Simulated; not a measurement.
**CrB-type ThN**

The computed numbers are results of PBEsol, scalar-relativistic (no spin polarisation) in a plane-wave PAW code at 420 eV, 10×10×8 k-mesh, Gaussian smearing of 0.05 eV; PAW files: the program's generated set soft_2.

```
Th N
1.0
     1.73079   -5.53528    0.00000
     1.73079    5.53528    0.00000
     0.00000    0.00000    3.62529
Th N
2 2
Cartesian
  1.7308 -4.0090 0.9063
  1.7308 4.0090 2.7190
  1.7308 -1.4886 0.9063
  1.7308 1.4886 2.7190
```

The start was a prototype's sites filled with these elements. The Crystallography Open Database lists the compound in space group Fm-3m (rock salt), so this is a trial structure.

Which orbitals carry the states at the Fermi level, and how many states are there?

Within 0.1 eV of it: Th 6d 56 %, Th 5f 30 %, N 2p 9 % (shares among the projected shells). The density of states at the Fermi level is about 1.7 states/eV per cell, averaged over 0.3 eV.

Density of states (tetrahedra, averaged over 0.4 eV; states/eV per cell of 4 atoms; energy in eV from the Fermi level; projections on Löwdin-orthogonalised atomic orbitals, summed over sites):

```
    E  total  Th 5f  N 2p  Th 6d  Th 7s  Th 6p
-5.65    0.1    0.0   0.1    0.0    0.0    0.0
-5.25    1.0    0.0   0.5    0.3    0.1    0.0
-4.85    2.3    0.1   1.2    0.6    0.2    0.0
-4.45    3.5    0.2   1.9    1.0    0.2    0.1
-4.05    4.0    0.2   2.3    1.1    0.1    0.1
-3.65    4.1    0.3   2.5    1.1    0.1    0.1
-3.25    4.4    0.3   2.8    1.0    0.1    0.2
-2.85    4.4    0.4   2.8    0.8    0.1    0.2
-2.45    3.2    0.3   2.0    0.5    0.0    0.2
-2.05    1.9    0.2   1.2    0.3    0.0    0.2
-1.65    1.4    0.1   0.7    0.5    0.0    0.1
-1.25    0.3    0.1   0.1    0.2    0.0    0.0
-0.85    1.3    0.2   0.3    0.7    0.0    0.0
-0.45    2.0    0.5   0.3    1.1    0.0    0.0
-0.05    1.8    0.5   0.2    1.0    0.0    0.0
 0.35    2.3    0.8   0.2    1.1    0.1    0.0
 0.75    2.9    1.1   0.2    1.3    0.1    0.0
 1.15    3.4    1.6   0.2    1.3    0.1    0.1
 1.55    4.6    2.6   0.2    1.4    0.1    0.1
 1.95    6.4    4.6   0.2    1.3    0.1    0.1
 2.35   11.0    9.3   0.3    1.1    0.1    0.1
 2.75   10.9    9.4   0.3    0.8    0.1    0.1
 3.15    9.7    8.6   0.2    0.6    0.1    0.0
 3.55   11.4   10.2   0.2    0.8    0.1    0.0
 3.95    7.9    6.4   0.5    0.8    0.1    0.0
```

A formal count (Th⁴⁺, N³⁻) leaves 1 electron a formula unit beyond the anions' closed shells. It goes into the bands above the anion p states, which fits the metal found.

These numbers lack spin–orbit coupling.

The PBEsol single point behind this (4 atoms in its input) took 18 s on 4 threads of Arm Neoverse V2, with a peak memory of 0.82 GiB. The command was `dft run input.yaml --threads 4 --pin off --max-ram 4096MiB --backend cpu --events-out ev --progress --plain --runs-dir out`. The host was shared with other jobs. The program was a development build.
